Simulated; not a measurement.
KNbO₃ in space group P4mm (No. 99; Nb on 1b, K on 1a, O on 1b, O on 2c), r²SCAN (plane waves, PAW). The conduction-band minimum lies at Γ, with 1 equivalent valley. Second derivatives d²E/dk² of the lowest band at one valley (eV·Å²), along Cartesian directions:

```
direction  d²E/dk²
---------  -------
[100]        25.90
[010]        25.90
[001]       0.7687
[110]        25.90
[101]        13.34
[011]        13.34
```

Q: Find the principal effective masses, the density-of-states mass and the conductivity mass.

A: Off-diagonal terms follow from H_xy = H[110] − (H_xx + H_yy)/2, and m*/mₑ = 7.620 eV·Å² over each eigenvalue: 0.29, 0.29, 9.9. One valley's DOS mass (m₁m₂m₃)^(1/3) = 0.95, conductivity mass 3/(Σ 1/mᵢ) = 0.43 mₑ.

Q: What effective density of states Nc follows at 300 K for parabolic valleys?

A: Nc = 2.509e19 × 1 × (0.95)^(3/2) ≈ 2.3e19 cm⁻³.

This is a known high-temperature phase of the composition, computed here at zero pressure and temperature. Symmetry was held in the r²SCAN relaxation. At this level the phase is dynamically unstable (imaginary phonons). The run is not spin-polarised. Scalar-relativistic: spin–orbit coupling is off unless named, which matters more the heavier the elements.

Potentials: the later of the program's two PAW sets.

Edges and masses are those of Kohn–Sham bands, whose gap is no quasiparticle gap.
